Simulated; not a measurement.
Clean, relaxed (110) surface of SrCd, space group Pm-3m (No. 221) (top face towards +c; atoms held fixed, by place in the list: 1, 2):

```
CELL_PARAMETERS angstrom
4.07215 0.00000 0.00000
0.00000 5.75889 0.00000
0.00000 0.00000 22.75889
ATOMIC_POSITIONS crystal
Sr 0.50000 0.00000 0.37348
Cd 0.00000 0.50000 0.37348
Sr 0.50000 0.50000 0.49536
Cd 0.00000 0.00000 0.49812
Sr 0.50000 0.00000 0.62233
Cd 0.00000 0.50000 0.61498
```

All numbers below come from an electronic-structure code, DFT PBE, scalar-relativistic, plane waves, PAW. Cutoff 420 eV; k points 7×5×1 on the computed 6-atom cell (Γ-centred); Gaussian smearing, width 0.10 eV; no spin polarisation. The cell repeats along c with a dipole correction in the vacuum.

C (atom) is adsorbed on the top face, one adsorbate per 23.5 Å², and relaxed from 3 starting sites (fractions of a and b). The adsorption energy is E(slab + adsorbate) − E(slab) − E(free adsorbate, spin-polarised where open-shell). Heights count from the highest slab atom after relaxation. Δφ is the top face's. Δp counts per cell along +c. Bonded neighbours lie within 1.25 times the sum of covalent radii (1.35 for H) and, on that scale, within 12 % of the closest. With the adsorbate the cell is lengthened along c to keep the vacuum.

```json
{"start": "top (Sr) at (0.50, 0.00)", "ends at": "(0.50, 0.00), 1 bonded neighbour (Sr), largest slab move 1.7 Å", "E_ads (eV)": "-1.17", "height (Å)": "0.78", "shortest contact": "C–Sr 2.37 Å", "Δφ (eV)": "+2.45", "Δp (e·Å)": "-0.311"}
{"start": "hollow (Cd-Cd-Sr) at (0.50, 0.67)", "ends at": "(0.50, 0.51), 5 bonded neighbours (Cd and Sr), largest slab move 0.5 Å", "E_ads (eV)": "-5.58", "height (Å)": "-0.48", "shortest contact": "C–Cd 2.09 Å", "Δφ (eV)": "+0.33", "Δp (e·Å)": "-0.027"}
{"start": "bridge (Cd-Cd) at (0.50, 0.50)", "ends at": "(0.50, 0.50), 5 bonded neighbours (Cd and Sr), largest slab move 0.5 Å", "E_ads (eV)": "-5.58", "height (Å)": "-0.48", "shortest contact": "C–Cd 2.09 Å", "Δφ (eV)": "+0.32", "Δp (e·Å)": "-0.025"}
```


Each end is the local minimum or symmetric point that its start leads to. Where slab atoms move by over 1 Å the face has restacked or been rebuilt, which that row's energy includes. The slab is only 5.8 Å thick, so the energies aren't converged with thickness.

For at least one of the starts the bottom face's work function also shifts by over 0.1 eV: the slab is too thin to screen the adsorbate, so the work functions aren't converged with thickness.

The adsorbed runs have no spin polarisation, so weakly bound open-shell ends lie too high.

Wall-clock times, where recorded: PBE cell relaxation (2 atoms), 20 s on one thread of Arm Neoverse V1; PBE single point, 2.5 min on 4 threads (processor not recorded); PBE relaxation (4 runs, 6 to 7 atoms), 2.5 to 10 min each on one thread (processor not recorded). Each time covers all that its run computed. Some hosts were shared with other jobs. The program was a development build.
